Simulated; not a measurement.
Data sheet: Sn₃Te₂Se (DFT)

Sn3Te2Se:
```cif
data_SeSn3Te2
_chemical_formula_sum 'Sn3 Te2 Se1'
_space_group_name_H-M_alt 'P-3m1'
_space_group_IT_number 164
_space_group_name_Hall '-P 3 2"'
_cell_length_a 4.37214
_cell_length_b 4.37214
_cell_length_c 10.65247
_cell_angle_alpha 90.000
_cell_angle_beta 90.000
_cell_angle_gamma 120.000
loop_
_atom_site_label
_atom_site_type_symbol
_atom_site_symmetry_multiplicity
_atom_site_Wyckoff_symbol
_atom_site_fract_x
_atom_site_fract_y
_atom_site_fract_z
_atom_site_occupancy
Sn1 Sn 1 b 0.00000 0.00000 0.50000 1
Sn2 Sn 2 d 0.33333 0.66667 0.15150 1
Te1 Te 2 d 0.66667 0.33333 0.32562 1
Se1 Se 1 a 0.00000 0.00000 0.00000 1
```

Space group P-3m1 (No. 164); conventional cell a = 4.3721 Å, b = 4.3721 Å, c = 10.6525 Å, α = 90.00°, β = 90.00°, γ = 120.00°.

Method: plane-wave PAW PBEsol. Geometry: relaxed at this level of theory. Other levels are named where they apply.

### Cell and energy

```yaml
volume_per_atom: 29.39 Å³
density: 6.50 g/cm³
Formation energy from the elements (no fitted shifts): -31 kJ/mol of atoms
```

### Electronic structure

```yaml
electronic_character: no gap, with almost no states at the Fermi level (zero-gap or semimetallic)
Density of states at the Fermi level: 0.00 states/eV per atom (mean over ±0.08 eV)
HSE06 gap on the PBEsol cell: 0.13 eV (a hybrid on a coarse mesh can open a false gap in a semimetal)
Gap with spin–orbit coupling: about 0.20 eV on the mesh and path
```

### Mechanics

```yaml
Bulk modulus (Birch–Murnaghan fit): 496 kbar
Pressure derivative B′: 4.4
```

### Phonons

```yaml
highest_zone_centre_frequency: 142 cm⁻¹
zone_centre_stability: no imaginary mode at Γ
```

The first step of the workflow began from a Materials Project structure, measured or hypothetical; the Crystallography Open Database copy checked does not list it. Whether it is the stable phase at ambient conditions was not checked. The PBEsol relaxation kept the symmetry of its start. As this level gives no gap, phonon frequencies hold no LO–TO term and depend on the k-mesh and smearing (Fermi–Dirac, 0.1 eV here). The references are the lowest solids computed at this level, not always the standard phases. Spin–orbit coupling is left out wherever it is not named.

Potentials: the later of the program's two PAW sets.
